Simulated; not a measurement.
Unnamed-code input:

Unnamed-code input:
```yaml
crystal:
  lattice:
    - [1.4488615765, -4.6695360823, 0.0]
    - [1.4488615765, 4.6695360823, 0.0]
    - [0.0, 0.0, 7.2800254577]
  atoms:
    - { symbol: B, position: [0.2542394593, 0.7457605407, 0.75] }
    - { symbol: B, position: [0.7457605407, 0.2542394593, 0.25] }
    - { symbol: Re, position: [0.5756349124, 0.4243650876, 0.75] }
    - { symbol: Re, position: [0.4243650876, 0.5756349124, 0.25] }
    - { symbol: Re, position: [0.8665421827, 0.1334578173, 0.5647007935] }
    - { symbol: Re, position: [0.1334578173, 0.8665421827, 0.0647007935] }
    - { symbol: Re, position: [0.1334578173, 0.8665421827, 0.4352992065] }
    - { symbol: Re, position: [0.8665421827, 0.1334578173, 0.9352992065] }
kpoints:
  mp_grid: { grid: [15, 15, 6] }
  band_path:
    path:
      - [[0.0, 0.0, 0.0], [-0.5, 0.5, 0.0], [-0.2740683505, 0.7259316495, 0.0]]  # Γ-Y-C_0
      - [[0.2740683505, 0.2740683505, 0.0], [0.0, 0.0, 0.0], [0.0, 0.0, 0.5], [0.2740683505, 0.2740683505, 0.5]]  # Σ_0-Γ-Z-A_0
      - [[-0.2740683505, 0.7259316495, 0.5], [-0.5, 0.5, 0.5], [-0.5, 0.5, 0.0]]  # E_0-T-Y
      - [[0.0, 0.0, 0.0], [0.0, 0.5, 0.0], [0.0, 0.5, 0.5], [0.0, 0.0, 0.5], [-0.5, 0.5, 0.5]]  # Γ-S-R-Z-T
    npoints: 10
hamiltonian:
  xc: r2scan
  pseudopotentials: { kind: paw }
scf:
  n_extra_bands: 16
  convergence: { dr2_threshold: 0.0000000001 }
  occupations: { method: gaussian, width: 0.05 }
checkpoint: { write: metal.run }
output:
  forces: true
  stress: true
  eigenvalues: true
  cutoff_correction: 700 eV
  dos:
    e_range: [-15.0, 12.0]
    de: 0.05
    nscf_kmesh: { grid: [22, 22, 9] }
    projected: { site_lists: { cell: [B, Re] } }
```

Output (shortened):

```
Pseudopotentials: kind: paw
Pseudopotential: B, paw, valence charge 3
Pseudopotential: Re, paw, valence charge 15
Functional definition: r2SCAN
Crystal: 8 atoms, lattice volume = 98.506 Å³
Basis set: ecut = 500 eV, 2495 PW (Γ), exchange–correlation on 144×144×216 points (64 copies of the dense FFT grid, shifted against one another)
Bands: 64, of which v1, the nominal top of the filled ones, is band 48 counted from 1 (47 counted from 0)
Symmetry: 8 space group operations
Space group: Cmcm (ITA 63), of the structure as read, at distance tolerance 4.6e-5 Å
k-points: 256 of 1350
PAW frozen core: B, regenerated for the run's functional
PAW frozen core: Re, regenerated for the run's functional
Initial wavefunctions: pseudopotential atomic-orbital guess
Eigensolver: davidson
Functional: x = r2scan, c = r2scan; τ floored in thin density (d = 2e-4 eV/Å³)
SCF iter   1: F=—  HF=-65599.638376 eV  |F-HF|=—  |Δ(HF+E_count)|=         —  Δρ=1.13e-2  dr2=1.23e-1  dr2_τ=7.38e-1  ethr=1.77e-3  ⟨swp⟩=6.0  Hψ=59433  notcnv=0  defer=425
all-band conjugate gradients solve this SCF's bands
preconditioner: auto → Kerker (q_TF=auto, 2.717 Å⁻¹)
SCF iter   2: F=—  HF=-65599.787298 eV  |F-HF|=—  |Δ(HF+E_count)|=   1.49e-1  Δρ=6.49e-3  dr2=3.20e-2  dr2_τ=2.25e-3  ethr=1.28e-4  ⟨swp⟩=2.0  Hψ=27005  notcnv=0  defer=2179
SCF iter   3: F=—  HF=-65599.794740 eV  |F-HF|=—  |Δ(HF+E_count)|=   7.44e-3  Δρ=1.30e-3  dr2=1.97e-3  dr2_τ=4.72e-4  ethr=3.34e-5  ⟨swp⟩=2.0  Hψ=22074  notcnv=0  defer=2179
SCF iter   4: F=—  HF=-65599.795075 eV  |F-HF|=—  |Δ(HF+E_count)|=   3.35e-4  Δρ=6.25e-4  dr2=6.64e-4  dr2_τ=2.16e-4  ethr=2.05e-6  ⟨swp⟩=2.0  Hψ=19977  notcnv=0  defer=2179
SCF iter   5: F=—  HF=-65599.795037 eV  |F-HF|=—  |Δ(HF+E_count)|=   3.73e-5  Δρ=1.34e-4  dr2=2.83e-5  dr2_τ=4.26e-6  ethr=6.92e-7  ⟨swp⟩=2.0  Hψ=18791  notcnv=0  defer=2179
SCF iter   6: F=—  HF=-65599.795040 eV  |F-HF|=—  |Δ(HF+E_count)|=   2.80e-6  Δρ=4.07e-5  dr2=1.43e-6  dr2_τ=1.34e-7  ethr=2.95e-8  ⟨swp⟩=2.0  Hψ=20373  notcnv=0  defer=2179
SCF iter   7: F=—  HF=-65599.795274 eV  |F-HF|=—  |Δ(HF+E_count)|=   2.34e-4  Δρ=1.19e-5  dr2=9.48e-8  dr2_τ=1.75e-8  ethr=1.49e-9  ⟨swp⟩=2.0  Hψ=20087  notcnv=0  defer=2179
SCF iter   8: F=—  HF=-65599.795274 eV  |F-HF|=—  |Δ(HF+E_count)|=   5.61e-8  Δρ=2.30e-6  dr2=4.70e-9  dr2_τ=5.55e-10  ethr=9.87e-11  ⟨swp⟩=2.0  Hψ=20149  notcnv=0  defer=2179
SCF iter  10: F=-65599.795274 eV  HF=-65599.795274 eV  |F-HF|=1.46e-11  |Δ(HF+E_count)|=  1.60e-10  Δρ=9.54e-8  dr2=8.68e-12  dr2_τ=3.55e-13  ethr=1.00e-12  ⟨swp⟩=9.5  Hψ=66989  notcnv=0
SCF 1 converged in 10 iterations: F = -65599.795274 eV  dr2 = 8.68e-12
NSCF: frozen V_eff on 114 k-points
NSCF: frozen V_eff on 665 k-points
SCF converged after 10 iterations
Free energy (F): -65599.795274 eV
Harris-Foulkes:  -65599.795274 eV  (|F-HF|=1.46e-11)
Internal energy: -65599.789995 eV  (E = F + TS)
E sigma→0 (E₀):  -65599.792634 eV
Entropy (-TS):   -0.005280 eV (-0.660 meV/atom)
Estimated correction to a cutoff of 700 eV: -0.009123 eV
Fermi energy:    23.503896 eV
--- Per-component energies (eV) ---
  E_band       = -516.139505
  E_kinetic    = 3353.773563
  E_local      = -4772.096437  (includes V_loc(G=0)·N_el)
  E_nonlocal   = 317.350208
  E_hartree    = 1730.961235
  E_xc         = -2387.639375
  E_vxc        = -2131.676163  (∫ρ·V_xc dr)
  E_paw        = -52294.870704  (= ΣΔE_a)
  E_vpaw       = -856.165498  (= ΣTr[D̂ρ^β])
  E_aug_tail   = -0.000209  (compensation charges beyond the density's cutoff)
  E_vtau       = 110.752476  (kinetic-family band-sum trace: ∫τ·v_τ [+ j·A + Jᵃ·Aᵃ] dr)
  E_ewald      = -11544.406166
  E_core_change = -2.862108  (= ΣΔE_core)
  E_smearing   = -0.005280  (= −TS)
  E_closure    = 0.000000  (closes the sum)
  Σ components = -65599.795274   (vs F -65599.795274, Δ=0.00e0)
  [band-id]    e_kinetic+e_local+e_nonlocal+2·e_hartree+e_vxc+e_vpaw+e_augmentation_tail+e_vtau = -516.139591   (vs E_band -516.139505, Δ=-8.65e-5)
--- Forces (eV/Å), atoms counted from 1 ---
  atom   1  B      0.00000000     0.00252447     0.00000000
  atom   2  B      0.00000000    -0.00252447     0.00000000
  atom   3  Re     0.00000000    -0.00004898     0.00000000
  atom   4  Re     0.00000000     0.00004898     0.00000000
  atom   5  Re     0.00000000    -0.00153967    -0.00037860
  atom   6  Re     0.00000000     0.00153967    -0.00037860
  atom   7  Re     0.00000000     0.00153967     0.00037860
  atom   8  Re     0.00000000    -0.00153967     0.00037860
  max |Σ_I F_I| component: 1.30e-18 eV/Å
--- Stress (GPa, compression-positive) ---
       -0.004595       0.000000       0.000000
        0.000000       0.006138       0.000000
        0.000000       0.000000      -0.004134
  P = ⅓ Tr σ = -0.0009 GPa (-0.009 kbar)
  The stress holds the Pulay correction. Without it, at fixed plane waves, as pw.x and ABINIT print it: P = -0.0391 GPa
  The stress includes an estimate of the error left by incomplete SCF convergence (largest component 0.0001 GPa).
--- Band table (eV; the first three rows and the last of 256) ---
  k-point 0: bands = ["-58.8092", "-58.7343", "-58.7307", "-58.6916", "-58.6843", "-58.6626", "-20.6385", "-20.4700", "-20.3487", "-20.3034", "-20.2843", "-20.2127", "-20.0783", "-19.9933", "-19.8817", "-19.8525", "-19.8352", "-19.7981", "-19.7189", "-19.6542", "-19.6412", "-19.6275", "-19.5532", "-19.4887", "10.6134", "12.7605", "15.0535", "15.2966", "16.8293", "17.7137", "17.8388", "17.9082", "18.1664", "19.1182", "19.3327", "19.5329", "19.7583", "20.4633", "20.4692", "20.4831", "20.9993", "20.9997", "21.2092", "21.3410", "21.7760", "21.8366", "22.5750", "22.7805", "23.4313", "23.5783", "23.7376", "23.8108", "25.0272", "25.0438", "25.3019", "25.6894", "25.9742", "26.2729", "26.7214", "27.7286", "27.8675", "29.6491", "30.9933", "31.3305"]
  k-point 1: bands = ["-58.8063", "-58.7501", "-58.7178", "-58.6886", "-58.6863", "-58.6636", "-20.6268", "-20.4934", "-20.4248", "-20.3519", "-20.1862", "-20.1861", "-20.0047", "-19.9870", "-19.8887", "-19.8706", "-19.8386", "-19.8021", "-19.7083", "-19.6808", "-19.6436", "-19.6205", "-19.5530", "-19.5135", "10.7196", "12.5420", "15.1382", "15.4820", "16.8080", "17.1393", "17.8429", "18.0083", "18.4127", "19.1111", "19.3486", "19.6211", "19.8498", "20.1889", "20.3560", "20.4800", "21.1644", "21.2230", "21.2445", "21.2499", "21.8549", "21.9311", "22.4736", "22.5408", "23.3849", "23.7569", "23.7675", "23.9001", "25.1243", "25.1639", "25.3782", "25.8204", "25.9368", "26.1127", "26.4709", "27.4046", "27.9158", "29.4709", "31.1320", "31.4063"]
  k-point 2: bands = ["-58.7978", "-58.7681", "-58.7071", "-58.6915", "-58.6812", "-58.6669", "-20.5940", "-20.5303", "-20.4895", "-20.4365", "-20.1158", "-20.0688", "-19.9691", "-19.9119", "-19.9055", "-19.8804", "-19.8363", "-19.8125", "-19.7443", "-19.6867", "-19.6517", "-19.6245", "-19.5663", "-19.5571", "11.0259", "12.0437", "15.4200", "15.8828", "16.4680", "16.6761", "17.8259", "17.8309", "18.7611", "19.0253", "19.4143", "19.8272", "19.9058", "19.9879", "20.2463", "20.4771", "21.1964", "21.3389", "21.3433", "21.4224", "21.9333", "22.0425", "22.0928", "22.4500", "23.3998", "23.8222", "23.9270", "24.1078", "25.3534", "25.4218", "25.5498", "25.7472", "25.7603", "26.0157", "26.1061", "26.8450", "28.0564", "28.9901", "31.3918", "31.5358"]
  k-point 255: bands = ["-58.7592", "-58.7592", "-58.7205", "-58.7205", "-58.6769", "-58.6769", "-20.6248", "-20.6248", "-20.2531", "-20.2531", "-20.1163", "-20.1163", "-20.0019", "-20.0019", "-19.8766", "-19.8766", "-19.7417", "-19.7417", "-19.7416", "-19.7416", "-19.6893", "-19.6893", "-19.6508", "-19.6508", "12.4840", "12.4840", "14.8135", "14.8135", "15.5918", "15.5918", "17.6734", "17.6734", "18.7955", "18.7955", "19.7161", "19.7161", "19.9888", "19.9888", "20.5915", "20.5915", "21.0002", "21.0002", "21.2698", "21.2698", "22.7472", "22.7472", "22.7798", "22.7798", "23.7176", "23.7176", "24.0593", "24.0593", "24.7995", "24.7995", "25.6850", "25.6850", "26.2128", "26.2128", "26.3910", "26.3910", "28.7416", "28.7416", "31.1068", "31.1068"]
  band table: 64 of 64 bands, residual norms ≤ 1.0e-3 eV
```

Cost: about 6 core-minutes (a rough figure) on shared cores.

The workflow started from an entry of the Crystallography Open Database (COD). Whether it is the stable phase at ambient conditions was not checked. Symmetry was held in the r²SCAN relaxation; its stability against distortions is not shown here. No spin polarisation was allowed. Scalar-relativistic: spin–orbit coupling is off unless named, which matters more the heavier the elements.

Potentials: the later of the program's two PAW sets.

The unnamed code is a plane-wave DFT program.
